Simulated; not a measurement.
GaN (CsCl type, space group No. 221) at seven volumes, plane-wave PAW PBEsol, scaled uniformly. One row is withheld.

```csv
V (Å³/atom),P (GPa)
8.981,19.83
9.277,12.26
9.573,5.68
9.869,0.01
10.166,?
10.462,-8.51
10.758,-11.86
```

### Question
Fit the shown pressures and predict the withheld one.

### Answer
P = (3/2)B₀(x^(7/2) − x^(5/2))[1 + (3/4)(B′ − 4)(x − 1)] with x = (V₀/V)^(2/3). Least squares on the six rows gives V₀ = 9.876 Å³/atom, B₀ = 169 GPa, B′ = 4.54. At V = 10.166, x = 0.9809 and P = -4.58 GPa. The run itself gave -4.63 GPa.

Space group Pm-3m (CsCl type). A made-up cell: these elements were put on the sites of a structure type; neither database checked (COD, Materials Project) lists it. It is not the phase usual at ambient conditions (space group No. 186, 216). The PBEsol relaxation kept the symmetry of its start. At this level the phase is dynamically unstable (imaginary phonons).

Potentials: the earlier of the program's two PAW sets. The files were generated under PBE; for other functionals the program regenerates the frozen cores, and for LDA and PBEsol the local potential too.
